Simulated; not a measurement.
A run. Input:

Input:
```yaml
crystal:
  lattice:
    - [2.2392668864, -3.7977764045, 0.0]
    - [2.2392668864, 3.7977764045, 0.0]
    - [0.0, 0.0, 4.4858276587]
  atoms:
    - { symbol: Ga, position: [0.6559515428, 0.3440484572, 0.4166432898] }
    - { symbol: Ga, position: [0.3440484572, 0.6559515428, 0.5833567102] }
    - { symbol: Ga, position: [0.8440484572, 0.1559515428, 0.9166432898] }
    - { symbol: Ga, position: [0.1559515428, 0.8440484572, 0.0833567102] }
kpoints:
  mp_grid: { grid: [11, 11, 9] }
  band_path:
    path:
      - [[0.0, 0.0, 0.0], [-0.5, 0.5, 0.0], [-0.336914641, 0.663085359, 0.0]]  # Γ-Y-C_0
      - [[0.336914641, 0.336914641, 0.0], [0.0, 0.0, 0.0], [0.0, 0.0, 0.5], [0.336914641, 0.336914641, 0.5]]  # Σ_0-Γ-Z-A_0
      - [[-0.336914641, 0.663085359, 0.5], [-0.5, 0.5, 0.5], [-0.5, 0.5, 0.0]]  # E_0-T-Y
      - [[0.0, 0.0, 0.0], [0.0, 0.5, 0.0], [0.0, 0.5, 0.5], [0.0, 0.0, 0.5], [-0.5, 0.5, 0.5]]  # Γ-S-R-Z-T
    npoints: 10
basis: { xc_grid: 2 }
hamiltonian:
  xc: pbesol
  pseudopotentials: { kind: paw }
scf:
  n_extra_bands: 8
  convergence: { dr2_threshold: 0.0000000001 }
  occupations: { method: gaussian, width: 0.1 }
checkpoint: { write: metal.run }
output:
  forces: true
  stress: true
  eigenvalues: true
  cutoff_correction: 700 eV
  dos:
    e_range: [-15.0, 12.0]
    de: 0.05
    nscf_kmesh: { grid: [16, 16, 14] }
    projected: { site_lists: { cell: [Ga] } }
```

Output (shortened):

```
Pseudopotential: Ga, paw, valence charge 13
Functional definition: PBEsol
Crystal: 4 atoms, lattice volume = 76.297 Å³
Basis set: ecut = 420 eV, 1509 PW (Γ), exchange–correlation on 60×60×60 points (8 copies of the dense FFT grid, shifted against one another)
Bands: 34, of which v1, the nominal top of the filled ones, is band 26 counted from 1 (25 counted from 0)
Symmetry: 8 space group operations
Space group: Cmce (ITA 64), of the structure as read, at distance tolerance 4.2e-5 Å
k-points: 180 of 1089
SCF iter   1: F=—  HF=-14972.813867 eV  |F-HF|=—  |Δ(HF+E_count)|=         —  Δρ=2.01e-3  dr2=2.69e-3  ethr=1.77e-3  ⟨swp⟩=5.5  Hψ=23612  notcnv=0  defer=45
preconditioner: auto → Kerker (q_TF=auto, 2.559 Å⁻¹)
SCF iter   2: F=—  HF=-14972.809899 eV  |F-HF|=—  |Δ(HF+E_count)|=   3.97e-3  Δρ=1.33e-3  dr2=1.26e-3  ethr=5.17e-6  ⟨swp⟩=2.0  Hψ=11251  notcnv=0  defer=55
SCF iter   3: F=—  HF=-14972.809700 eV  |F-HF|=—  |Δ(HF+E_count)|=   1.99e-4  Δρ=3.80e-4  dr2=1.71e-4  ethr=2.43e-6  ⟨swp⟩=2.0  Hψ=10234  notcnv=0  defer=55
SCF iter   4: F=—  HF=-14972.809713 eV  |F-HF|=—  |Δ(HF+E_count)|=   1.30e-5  Δρ=3.42e-4  dr2=9.57e-5  ethr=3.28e-7  ⟨swp⟩=2.0  Hψ=10027  notcnv=0  defer=55
SCF iter   5: F=—  HF=-14972.809656 eV  |F-HF|=—  |Δ(HF+E_count)|=   5.69e-5  Δρ=1.34e-4  dr2=1.26e-5  ethr=1.84e-7  ⟨swp⟩=2.0  Hψ=10395  notcnv=0  defer=55
SCF iter   6: F=—  HF=-14972.809659 eV  |F-HF|=—  |Δ(HF+E_count)|=   3.10e-6  Δρ=6.47e-5  dr2=2.32e-6  ethr=2.43e-8  ⟨swp⟩=1.5  Hψ=5830  notcnv=0  defer=55
SCF iter   7: F=—  HF=-14972.809659 eV  |F-HF|=—  |Δ(HF+E_count)|=   6.15e-7  Δρ=5.78e-6  dr2=4.04e-8  ethr=4.46e-9  ⟨swp⟩=2.0  Hψ=10317  notcnv=0  defer=55
SCF iter   8: F=—  HF=-14972.809659 eV  |F-HF|=—  |Δ(HF+E_count)|=   8.60e-9  Δρ=3.86e-6  dr2=6.30e-9  ethr=7.77e-11  ⟨swp⟩=2.0  Hψ=10399  notcnv=0  defer=55
SCF iter  10: F=-14972.809659 eV  HF=-14972.809659 eV  |F-HF|=1.82e-12  |Δ(HF+E_count)|=  2.62e-10  Δρ=9.21e-8  dr2=6.19e-12  ethr=1.00e-12  ⟨swp⟩=8.4  Hψ=27565  notcnv=0
SCF 1 converged in 10 iterations: F = -14972.809659 eV  dr2 = 6.19e-12
NSCF: frozen V_eff on 114 k-points
NSCF: frozen V_eff on 584 k-points
SCF converged after 10 iterations
Free energy (F): -14972.809659 eV
Harris-Foulkes:  -14972.809659 eV  (|F-HF|=1.82e-12)
Internal energy: -14972.804901 eV  (E = F + TS)
E sigma→0 (E₀):  -14972.807280 eV
Entropy (-TS):   -0.004758 eV (-1.189 meV/atom)
Estimated correction to a cutoff of 700 eV: -0.004991 eV
Fermi energy:    9.206356 eV
--- Per-component energies (eV) ---
  E_band       = -170.510991
  E_kinetic    = 462.914209
  E_local      = -7528.300584  (includes V_loc(G=0)·N_el)
  E_nonlocal   = 1695.322336
  E_hartree    = 3531.100712
  E_xc         = -276.080899
  E_vxc        = -234.602044  (∫ρ·V_xc dr)
  E_paw        = -7787.987421  (= ΣΔE_a)
  E_vpaw       = -1628.046082  (= ΣTr[D̂ρ^β])
  E_aug_tail   = -0.000428  (compensation charges beyond the density's cutoff)
  E_ewald      = -5073.224736
  E_core_change = 3.451911  (= ΣΔE_core)
  E_smearing   = -0.004758  (= −TS)
  E_closure    =  0.000000  (closes the sum)
  Σ components = -14972.809659   (vs F -14972.809659, Δ=0.00e0)
  [band-id]    e_kinetic+e_local+e_nonlocal+2·e_hartree+e_vxc+e_vpaw+e_augmentation_tail = -170.511171   (vs E_band -170.510991, Δ=-1.79e-4)
--- Forces (eV/Å), atoms counted from 1 ---
  atom   1  Ga     0.00000000     0.00004053    -0.00003036
  atom   2  Ga     0.00000000    -0.00004053     0.00003036
  atom   3  Ga     0.00000000    -0.00004053    -0.00003036
  atom   4  Ga     0.00000000     0.00004053     0.00003036
  max |Σ_I F_I| component: 0.00e0 eV/Å
--- Stress (GPa, compression-positive) ---
        0.001877       0.000000       0.000000
        0.000000      -0.000283       0.000000
        0.000000       0.000000      -0.000480
  P = ⅓ Tr σ = 0.0004 GPa (0.004 kbar)
--- Band table (eV; the first three rows and the last of 180) ---
  k-point 0: bands = ["-5.9091", "-5.9003", "-5.8645", "-5.8470", "-5.8259", "-5.8024", "-5.7378", "-5.6818", "-5.6562", "-5.6395", "-5.6299", "-5.6220", "-5.6068", "-5.5664", "-5.5442", "-5.4893", "-5.4358", "-5.4244", "-5.3940", "-5.3127", "-2.0052", …
  k-point 1: bands = ["-5.9072", "-5.9024", "-5.8580", "-5.8531", "-5.8258", "-5.7974", "-5.7401", "-5.7078", "-5.6489", "-5.6417", "-5.6308", "-5.6165", "-5.5939", "-5.5590", "-5.5567", "-5.4778", "-5.4355", "-5.4237", "-5.3953", "-5.3167", "-1.9117", …
  k-point 2: bands = ["-5.9116", "-5.8832", "-5.8647", "-5.8591", "-5.8248", "-5.7939", "-5.7404", "-5.7239", "-5.6790", "-5.6751", "-5.6005", "-5.5944", "-5.5801", "-5.5560", "-5.5546", "-5.4576", "-5.4342", "-5.4232", "-5.3992", "-5.3291", "-1.6311", …
  k-point 179: bands = ["-5.9375", "-5.9153", "-5.8497", "-5.8401", "-5.8395", "-5.8237", "-5.7849", "-5.7575", "-5.6772", "-5.6421", "-5.5774", "-5.5714", "-5.5315", "-5.5192", "-5.5169", "-5.4936", "-5.4295", "-5.4161", "-5.3844", "-5.3666", "1.1221", …
```

Cost: roughly 80 core-seconds on shared cores.

The cell was relaxed with PBEsol under the symmetry of its start. Spin–orbit coupling is left out wherever it is not named.

Potentials: the later of the program's two PAW sets.

The program is a plane-wave DFT code.
